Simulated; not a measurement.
Sb:
```yaml
crystal:
  lattice:
    - [2.16099, 1.24765, 3.68793]
    - [-2.16099, 1.24765, 3.68793]
    - [0.00000, -2.49530, 3.68793]
  atoms:
    - { symbol: Sb, position: [0.26432, 0.26432, 0.26432] }
    - { symbol: Sb, position: [0.73568, 0.73568, 0.73568] }
```

Relaxed with PBEsol. Special points in fractions of this cell's reciprocal vectors: Γ (0.000, 0.000, 0.000); T (0.500, 0.500, 0.500); H2 (0.757, 0.243, 0.500); H0 (0.500, -0.243, 0.243); L (0.500, 0.000, 0.000); S0 (0.371, -0.371, 0.000); S2 (0.629, 0.000, 0.371); F (0.500, 0.000, 0.500).

Task: List the band energies nearest the Fermi level at these points for DFT-PBEsol with spin–orbit coupling with PAW potentials.

Result: In eV from the Fermi level; about four levels below and three above (degenerate sets whole), none deeper than 8.9 eV; points with the same levels are listed once.

| k | below | above |
|---|---|---|
| Γ | -1.61 -1.61 -1.50 -1.50 | 2.08 2.08 2.84 2.84 |
| T | -0.56 -0.56 -0.06 -0.06 | 0.23 0.23 1.01 1.01 |
| H2 | -4.89 -4.89 -0.54 -0.54 | 0.64 0.64 4.64 4.64 |
| L | -0.27 -0.27 -0.15 -0.15 | 0.31 0.31 0.41 0.41 |
| S0 | -3.24 -3.24 -2.78 -2.78 | 2.80 2.80 3.51 3.51 |
| F | -3.91 -3.91 -3.48 -3.48 | 1.62 1.62 4.87 4.87 |

Space group R-3m (A7 (α-As type)). The cell was relaxed with PBEsol under the symmetry of its start. The Fermi level of a semimetal is unsure by some 0.05 eV on such meshes.

Potentials: the earlier of the program's two PAW sets. The files were generated under PBE; for other functionals the program regenerates the frozen cores, and for LDA and PBEsol the local potential too.
